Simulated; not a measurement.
Here is the system:

MgO:
```
CELL_PARAMETERS angstrom
      1.48145     0.85531    19.76162
     -1.48145     0.85531    19.76162
      0.00000    -1.71063    19.76162
ATOMIC_POSITIONS crystal
  Mg 0.37563 0.37563 0.37563
  Mg 0.62437 0.62437 0.62437
  Mg 0.79230 0.79230 0.79230
  Mg 0.20770 0.20770 0.20770
  Mg 0.91539 0.91539 0.91539
  Mg 0.08461 0.08461 0.08461
  Mg 0.50000 0.50000 0.50000
  Mg 0.00000 0.00000 0.00000
  O  0.14615 0.14615 0.14615
  O  0.85385 0.85385 0.85385
  O  0.43846 0.43846 0.43846
  O  0.56154 0.56154 0.56154
  O  0.31288 0.31288 0.31288
  O  0.68712 0.68712 0.68712
  O  0.26918 0.26918 0.26918
  O  0.73082 0.73082 0.73082
```

This is the r²SCAN-relaxed structure.

### Question
All from r²SCAN (plane waves, PAW), unless another level is named. Give the Bader charges.

### Answer
Mg +1.74, O -1.74 e.

Space group R-3m. The workflow started from a Materials Project entry (that database holds measured and hypothetical structures alike); the Crystallography Open Database copy checked does not list it. It is not the phase usual at ambient conditions (space group No. 225). Symmetry was held in the r²SCAN relaxation; its stability against distortions is not shown here.

Potentials: the earlier of the program's two PAW sets. The files were generated under PBE; for other functionals the program regenerates the frozen cores, and for LDA and PBEsol the local potential too.
